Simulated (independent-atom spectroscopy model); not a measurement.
Calculated thin-foil intensities (RBEB ionisation, xraylib yields and rates) for an ideal detector. Only a fixed set of main lines is modelled (Kα, Kβ; from Sc Lℓ, Lη, Lα, Lβ1-4,6,15, Lγ1-3; from Gd Mα and Mβ, which are rough), and Siegbahn partners within 80 eV are merged at their weighted mean. Lines under 0.5 % are left out. Conditions: 100 keV beam, spectrum up to 10 keV.

Q: Every element of the compound shows at least one peak. Which elements are present, and in what ratio?

| energy (keV) | relative intensity |
| --- | --- |
| 0.183 | 39.3 |
| 1.902 | 3.8 |
| 1.996 | 1.1 |
| 2.166 | 100.0 |
| 2.257 | 35.8 |
| 2.312 | 0.64 |
| 2.329 | 8.1 |
| 2.367 | 2.4 |
| 2.462 | 0.89 |
| 2.664 | 1.2 |

In this model the signal per atom, relative to the largest, is 0.295 for the peak at 0.183, 1.00 for the peak at 2.166.

A: Nb₃B₄. Assignments: 0.183 B Kα1,2, 1.902 Nb Lℓ, 1.996 Nb Lη, 2.166 Nb Lα1,2, 2.257 Nb Lβ1, 2.312 Nb Lβ6, 2.329 Nb Lβ3,4, 2.367 Nb Lβ2,15, 2.462 Nb Lγ1, 2.664 Nb Lγ2,3. Intensity over signal per atom gives B 39.3/0.295 ≈ 130, Nb 100.0/1.00 ≈ 100, in the ratio 4 : 3.
